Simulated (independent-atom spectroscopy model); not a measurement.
## X-ray fluorescence of BrNO

Material: BrNO, density 2.741 g/cm³ (from a DFT-relaxed cell). Simulated primary fluorescence of a thick homogeneous sample (Sherman equation, xraylib cascade cross sections); no secondary enhancement or detector response. Only a fixed set of main lines is modelled (Kα, Kβ; from Sc Lℓ, Lη, Lα, Lβ1-4,6,15, Lγ1-3; from Gd Mα and Mβ, which are rough), and Siegbahn partners within 80 eV are merged at their weighted mean. Lines under 1 keV or 0.3 % are left out.

Conditions: 17.479 keV photons, incidence 90°, take-off 30° from the surface.

```tsv
energy (keV)	assignment	relative intensity	depth (μm)
11.908	Br Kα1,2	100.0	36
13.290	Br Kβ1,3	17.3	41
13.469	Br Kβ2	1.3	42
```

The depth is the 1/e sampling depth of each line in this geometry.

No peak is listed for N, O: its lines are not excited, lie outside the range or fall under the cut.
